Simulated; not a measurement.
Space group F-43m (No. 216); a = 5.3766 Å, b = 5.3766 Å, c = 5.3766 Å, α = 90.00°, β = 90.00°, γ = 90.00°

| atom | site | symmetry | x | y | z |
|---|---|---|---|---|---|
| O | 4c | -43m | 0.2500 | 0.2500 | 0.2500 |
| Sn | 4a | -43m | 0.0000 | 0.0000 | 0.0000 |

Problem. Decompose the zone-centre vibrations into irreducible representations and say which are IR or Raman active.

Solution. Point group -43m, 2 atoms in the primitive cell, 6 modes. Γ = 2T2. Acoustic: T2. IR active: T2. Raman active: T2. Silent: none. (Labels as in phonopy's character tables, standard setting.)

Cell and atoms are relaxed ones (PBEsol, not spin-polarised, no dispersion term). The cell is a decorated prototype, which may or may not be a known phase. Analysis: spglib and pymatgen, 0.01 Å.
